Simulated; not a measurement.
With the unnamed program at the LDA level (PAW), SnS2 in the hexagonal phase (P6_3mc; Sn on 2b, S on 2b, S on 2a) relaxes to a = 3.631 Å, c = 11.422 Å. Sn has 6 nearest neighbours from 2.56 Å (octahedral); S on 2b has 3 nearest neighbours from 2.56 Å (trigonal pyramidal); S on 2a has 3 nearest neighbours from 2.56 Å (trigonal pyramidal). Against the elements it lies at -0.43 eV/atom, with no fitted shifts.

The Kohn–Sham gap is 0.83 eV (indirect). The valence maximum lies on the K–Γ line, 86 % of the way from K and the conduction minimum at M (3 equivalent valleys). HSE06 on the same cell gives 1.88 eV. Gap from LDA with spin–orbit coupling: 0.83 eV. The electron mass is 0.21, 0.35, 0.66 mₑ (principal values). The hole mass is 0.25, 4.6, 6.2 mₑ (principal values).

An equation-of-state fit gives a bulk modulus of 27.7 GPa. Perturbation theory gives ε∞ = 9.26 (xx = yy), 7.72 (zz). Born charges are Sn +3.92, S -1.96 e. Bader charges are Sn +1.45, S -0.73 e.

The first step of the workflow began from a Materials Project structure, measured or hypothetical; the Crystallography Open Database copy checked does not list it. It is not the phase usual at ambient conditions (space group No. 164). The cell was relaxed with LDA under the symmetry of its start; whether a distortion lowers the energy is not shown. A crystal of weakly bound layers computed without a dispersion correction: the cell and the soft elastic constants depend strongly on that. The references are the lowest solids computed at this level, not always the standard phases. Spin–orbit coupling is left out wherever it is not named.

Potentials: the later of the program's two PAW sets.
